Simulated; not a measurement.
V₂NS₂:
```xyz
10
Lattice="3.0924 0.0000 0.0000 0.0000 5.2954 0.0000 0.0000 0.0000 37.0000" Properties=species:S:1:pos:R:3 pbc="T T F"
S      2.3193     3.0831    15.8928
V      0.7731     2.2267    17.4324
N      0.7731     3.9716    18.5000
V      2.3193     3.0687    19.5676
S      0.7731     2.2124    21.1072
S      0.7731     0.4353    15.8928
V      2.3193     4.8744    17.4324
N      2.3193     1.3239    18.5000
V      0.7731     0.4210    19.5676
S      2.3193     4.8601    21.1072
```
The run is spin-polarised, in the lowest of the four starting orders tried: antiferromagnetic, in a doubled cell.
Free-standing layer in the xy plane with vacuum along z and no interaction between images.

Relaxed with r²SCAN+D4.

### Question
All from DFT-r²SCAN+D4 with PAW potentials, unless another level is named. Give the Bader charges.

### Answer
S -0.73, V +1.59, N -1.70 e.

Space group C2/m (M2XT2 MXene (fcc sites)-type). The layer was typed in or built on a layer type; whether it exists free-standing was not checked. Symmetry was held in the r²SCAN+D4 relaxation, as lowered by the spin order; whether a distortion lowers the energy is not shown. Magnetic state: antiferromagnetic, the lowest of four starting orders (the other three lost their moments), not a proven ground state. Other orbital occupations within this spin state were not tried. No Hubbard U is applied.

Potentials: the later of the program's two PAW sets.
